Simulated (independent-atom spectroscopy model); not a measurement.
Model calculation of the specular X-ray reflectivity by Parratt recursion with Névot-Croce roughness and Henke factors; no beam divergence or background; θ is the grazing angle of incidence, not 2θ. Photon energy 6930.3 eV (λ = 1.7890 Å).

Question: A film of WO₃ lies on SrTiO₃ (density 5.12 g/cm³, roughness 0.55 nm). What thickness, density and surface roughness give this curve?

```
θ (°)  log₁₀ R
  0.1    -0.02
 0.15    -0.03
  0.2    -0.04
 0.25    -0.06
  0.3    -0.08
 0.35    -0.14
  0.4    -0.42
 0.45    -0.73
  0.5    -1.09
 0.55    -1.50
  0.6    -1.90
 0.65    -2.16
  0.7    -2.24
 0.75    -2.27
  0.8    -2.34
 0.85    -2.47
  0.9    -2.66
 0.95    -2.90
    1    -3.18
 1.05    -3.42
  1.1    -3.52
 1.15    -3.51
  1.2    -3.49
 1.25    -3.53
  1.3    -3.62
 1.35    -3.78
  1.4    -4.01
 1.45    -4.30
  1.5    -4.59
 1.55    -4.73
  1.6    -4.67
 1.65    -4.60
  1.7    -4.58
 1.75    -4.64
  1.8    -4.77
 1.85    -4.98
  1.9    -5.28
 1.95    -5.69
    2    -6.04
 2.05    -5.97
```

Answer: The curve was made with thickness 10.5 nm, density 7.08 g/cm³ and roughness 0.78 nm. In a fit the fringe spacing fixes the thickness, the fringe contrast, and the critical angle where the film's is the higher one, the density, and the decay at high angle the roughness. Three successive clear minima on this grid, from 1.1° to 2°, give λ/(2Δsin θ) ≈ 11 nm without a refraction correction.
